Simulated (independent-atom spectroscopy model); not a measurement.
# Neutron scattering length density of SnPHO₃

Material: SnPHO₃, density 3.761 g/cm³ (from a cell in the Crystallography Open Database). Calculated from tabulated bound coherent scattering lengths (real part) and cross sections, with absorption scaled as 1/v; nuclear scattering only.

Input settings:

```yaml
task: "neutron"
elements: ["Sn", "P", "H", "O"]
counts: [1, 1, 1, 3]
density: 3.761   # g/cm^3
wavelength: 6.0   # A
hydrogen: "natural"
```

Wavelength 6 Å, hydrogen as the natural mixture.

| Property | Result |
| --- | --- |
| Scattering length density | 2.85 × 10⁻⁶ Å⁻² |
| Critical q | 0.0120 Å⁻¹ |
| Absorption coefficient | 0.0430 cm⁻¹ |
| Incoherent coefficient | 0.915 cm⁻¹ |
| N × coherent cross section (no crystal structure) | 0.258 cm⁻¹ |
| 1/e length, absorption and incoherent | 10.4 mm |
| X-ray scattering length density at Cu Kα (rₑNΣf₁, Henke) | 29.1 × 10⁻⁶ Å⁻² |
